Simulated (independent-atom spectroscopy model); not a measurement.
Calculated for a thin film: kinematic factor at the mean atomic weight, Rutherford cross section in the laboratory frame with L'Ecuyer screening, area = atoms × cross section. Energy loss, isotope splitting and nuclear resonances are left out, resolution is ideal, and atoms about as light as the ion give no peak. Conditions: 1.5 MeV ⁴He ions, scattering angle 165°.

Question: Which composition gives this spectrum?

| energy (keV) | relative intensity |
| --- | --- |
| 853 | 9.1 |
| 1287 | 96.3 |
| 1359 | 100.0 |

In this model the signal per atom, relative to the largest, is 0.0453 for the peak at 853, 0.482 for the peak at 1287, 1.00 for the peak at 1359.

A. Tb₂Si₃Rh
B. TbSi₂Rh₂
C. TbSi₂Rh₃
D. TbSi₃Rh

Answer: B. Assignments: 853 Si, 1287 Rh, 1359 Tb. Intensity over signal per atom gives Si 9.1/0.0453 ≈ 200, Rh 96.3/0.482 ≈ 200, Tb 100.0/1.00 ≈ 100, in the ratio 2 : 2 : 1.
